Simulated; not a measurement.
# Rb2Pd and its competing phases

Level of theory: DFT PBE, scalar-relativistic, plane waves, PAW. Settings: cutoff 420 eV, Γ-centred meshes spaced at most about 0.3 Å⁻¹ (2π included), Gaussian smearing. No spin polarisation.

Formation energies are uncorrected and refer to the elements' standard structures at the same level.

Temperature and zero-point effects are left out.

The competitors are the elements and 2 reference phases of this chemical system (from databases or known types: Rb2Pd, Rb3Pd), relaxed at the same level; other known phases may be missing.

The candidate was reached from: K2S type (Cmcm), changed on relaxing.

```
Rb Pd
1.0
     5.81556    0.00000    0.00000
    -2.90778    5.03642    0.00000
     0.00000    0.00000    8.19401
Rb Pd
4 2
Direct
  0.66667 0.33333 0.75000
  0.33333 0.66667 0.25000
  0.00000 0.00000 0.50000
  0.00000 0.00000 0.00000
  0.33333 0.66667 0.75000
  0.66667 0.33333 0.25000
```

**Question.** Is it stable, and against what?

**Answer.** Not stable. Its formation energy is 0.143 eV/atom. The lowest competing mixture at this composition is this:

```
phase  space group   source  share of atoms  ΔE_f (eV/atom)
   Rb            -  element          0.6667         -0.0019
   Pd            -  element          0.3333         -0.0003
```

The lowest database cells of Rb (-0.0019) and Pd (-0.0003) lie slightly below the reference, hence the non-zero entries.

The mixture lies at -0.001 eV/atom, and the candidate lies 144 meV/atom above it. The candidate matches no cell in the subsets of the Crystallography Open Database and the Materials Project at hand. It is metastable at best. Shaken at random and relaxed again it fell by 37 meV/atom, so it probably isn't a firm minimum.
